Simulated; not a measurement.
AlCu:
Space group C2/m (No. 12); a = 11.9492 Å, b = 4.0586 Å, c = 6.8395 Å, α = γ = 90.00°, β = 124.87°

```
atom  site  symmetry       x       y       z
----  ----  --------  ------  ------  ------
Cu      2a       2/m  0.0000  0.0000  0.0000
Cu      4i         m  0.2580  0.0000  0.2768
Cu      4i         m  0.1095  0.0000  0.4463
Al      2d       2/m  0.0000  0.5000  0.5000
Al      4i         m  0.3446  0.5000  0.1492
Al      4i         m  0.1223  0.5000  0.2393
```
(The calculation used a cell of 10 atoms; values per cell refer to that cell.)

Relaxed with PBEsol.

Question: Decompose the optical modes at the zone centre into irreducible representations, and say which are infrared and Raman allowed.

Answer: Point group 2/m: Γ_opt = 8Ag + 5Au + 4Bg + 10Bu. Infrared: Au, Bu. Raman: Ag, Bg.

Question: Assign frequencies (DFPT, DFT-PBEsol with PAW potentials).

Answer: Ag 107, Bu 128, Bg 134, Au 134, Bu 148, Ag 150, Bg 156, Au 158, Au 168, Ag 169, Bu 177, Bu 183, Ag 188, Bu 208, Bu 224, Ag 227, Bg 232, Bu 246, Ag 252, Ag 273, Bu 277, Au 294, Bu 333, Bg 342, Ag 346, Au 351, Bu 395 cm⁻¹.

Subscripts of B labels follow the axes of the standard setting.

The workflow started from an entry of the Crystallography Open Database (COD). Whether it is the stable phase at ambient conditions was not checked. The cell was relaxed with PBEsol under the symmetry of its start; its stability against distortions is not shown here. The run is not spin-polarised. As this level gives no gap, phonon frequencies hold no LO–TO term and depend on the k-mesh and smearing (Fermi–Dirac, 0.1 eV here). Axis ratios of metals converge slowly with the k-mesh, so a and c are less sure than the volume.

Potentials: the later of the program's two PAW sets.
